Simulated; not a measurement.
LiMgB4 and its competing phases

Computed with an electronic-structure code, DFT PBE, scalar-relativistic, plane waves, PAW. All cells share a 420 eV cutoff and Γ-centred k meshes spaced at most about 0.3 Å⁻¹ (about 0.25 or finer for metals, 2π included). No spin polarisation.

Formation energies are uncorrected and refer to the elements' standard structures at the same level.

These are static total energies at zero pressure.

The competitors are the elements and 14 reference phases of this chemical system (from databases or known types, among them Li2Mg, Li3Mg, Li4Mg, Li5Mg, LiB, LiB3, LiMg, LiMg2), relaxed at the same level; other known phases may be missing.

The candidate was reached from: Li between sheets of the MB2-sandwich type, stage 1.

```
CELL_PARAMETERS angstrom
3.02491 0.00000 0.00000
-1.51246 2.61965 0.00000
0.00000 0.00000 7.04752
ATOMIC_POSITIONS crystal
Li 0.00000 0.00000 0.50000
Mg 0.00000 0.00000 0.00000
B 0.33333 0.66667 0.74785
B 0.66667 0.33333 0.74785
B 0.33333 0.66667 0.25215
B 0.66667 0.33333 0.25215
```

The lowest competing mixture at this composition:

| phase | space group | source | share of atoms | ΔE_f (eV/atom) |
| --- | --- | --- | --- | --- |
| Mg | - | element | 0.0833 | -0.0019 |
| LiB3 | P4/mbm (No. 127) | Materials Project | 0.6667 | -0.243 |
| MgB2 | P6/mmm (No. 191) | Materials Project | 0.2500 | -0.131 |

The lowest database cell of Mg (-0.0019) lies slightly below the reference, hence the non-zero entry.

Problem. What are the hull's energy here, the candidate's formation energy and its margin?

Solution. The hull lies at -0.195 eV/atom, the weighted sum of the last column. The candidate has -0.066 eV/atom, which is 129 meV/atom above it. The candidate matches no cell in the subsets of the Crystallography Open Database and the Materials Project at hand. It is metastable at best. Whether it is a true minimum wasn't tested by phonons. It holds B–B nets (shortest 1.75 Å).
